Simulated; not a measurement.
Problem. Yb (fcc (Cu type), Fm-3m) is relaxed with the unnamed program at the LDA level (PAW). What lattice parameters of the conventional cell result?

Solution. a = 4.915 Å.

Its a lies far below the measured 5.49 Å, although the 4f shell stays nearly full (13.8 electrons), as in divalent ytterbium.

The LDA relaxation kept the symmetry of its start. The workflow began spin-polarised and lost its moments. The volume lies over 15 % below that of the usual cell of this phase: another minimum, or an error of the functional. The 4f shell is in the valence. No Hubbard U is applied. Spin–orbit coupling is left out wherever it is not named.

Potentials: the later of the program's two PAW sets.
